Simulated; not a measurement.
SnSb (rock salt, Fm-3m) is relaxed with PBE (plane waves, PAW). What lattice parameters of the conventional cell result?

a = 6.190 Å.

Is it a metal or does it have a gap at this level?

No gap at this level.

The workflow started from an entry of the Crystallography Open Database (COD), which files this formula under 2 space groups. Its standing as an ambient phase is unchecked. Symmetry was held in the PBE relaxation; its stability against distortions is not shown here. Scalar-relativistic: spin–orbit coupling is off unless named, which matters more the heavier the elements.

Potentials: the later of the program's two PAW sets.
